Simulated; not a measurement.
In LDA in a plane-wave PAW code, LaSb in the rock salt structure (Fm-3m) relaxes to a = 6.401 Å. La has 6 nearest neighbours from 3.20 Å (octahedral); Sb has 6 nearest neighbours from 3.20 Å (octahedral). Its formation energy from the elements is -1.26 eV/atom, with no fitted shifts.

Electronic character: metallic (no gap).

The bulk modulus is 60.8 GPa. The relaxed-ion elastic constants in GPa are C11 = 153, C12 = 14.6, C44 = 18.3. The elastic constants imply a Debye temperature near 229 K. The highest mode at Γ lies at 129 cm⁻¹.

The workflow started from a Materials Project entry (that database holds measured and hypothetical structures alike); the Crystallography Open Database files this formula in space group No. 225, but the cells were not matched. Whether it is the stable phase at ambient conditions was not checked. The LDA relaxation kept the symmetry of its start; of distortions, only those at the zone centre were tested. As this level gives no gap, shear constants depend on the k-mesh and smearing (Fermi–Dirac, 0.1 eV here). As this level gives no gap, phonon frequencies hold no LO–TO term and depend on the k-mesh and smearing (Fermi–Dirac, 0.1 eV here). The references are the lowest solids computed at this level, not always the standard phases. Scalar-relativistic: spin–orbit coupling is off unless named, which matters more the heavier the elements.

Potentials: the later of the program's two PAW sets.
